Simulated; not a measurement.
Is this SnGeSe2 structure a true minimum?

The cell was found from a proposed guess, not taken from experiment.

Computed with DFT PBE, scalar-relativistic, plane waves, PAW. Cutoff 420 eV; k points 12×12×12 on the computed 4-atom cell (Γ-centred); Gaussian smearing, width 0.02 eV; no spin polarisation.

The cell below (4 atoms, space group R3m (No. 160)) is relaxed within its symmetry.

```yaml
crystal:
  lattice:
    - [2.06073, 1.18976, 7.02746]
    - [-2.06073, 1.18976, 7.02746]
    - [0.00000, -2.37953, 7.02746]
  atoms:
    - { symbol: Sn, position: [0.00068, 0.00068, 0.00068] }
    - { symbol: Ge, position: [0.50068, 0.50068, 0.50068] }
    - { symbol: Se, position: [0.77019, 0.77019, 0.77019] }
    - { symbol: Se, position: [0.25845, 0.25845, 0.25845] }
```

For the test a repeat of it with 8 atoms (edges 4.12, 7.14, 7.42 Å) was strained at random (σ = 1.5 % a component), the atoms were moved at random (σ = 0.05 Å), and all was relaxed again on a coarse 4×2×4 mesh (in the run’s order of axes) with 0.10 eV smearing, with no symmetry imposed.

Q: What happens?

A: It returns, within 1 meV/atom of the unmoved cell on that mesh and with the same symmetry when read at 0.1 Å (Cm at 0.01 Å, so small strains and shifts remain). So it is stable against the distortions that fit this cell and that this random move excites. Modes that don't fit the cell aren't tested.

Wall-clock times, where recorded: PBE single point (8 atoms), 8.6 s; PBE cell relaxation (2 runs, 4 to 8 atoms), 1.9 to 3.6 min each. They ran on one thread of Intel Xeon 6975P-C (Granite Rapids). Launch command: `dft run input.yaml --threads 1 --pin off --max-ram 2560MiB --backend cpu --events-out ev --progress --plain --runs-dir out`. This isn't a like-for-like benchmark. The hosts were shared with other jobs. The program was a development build.
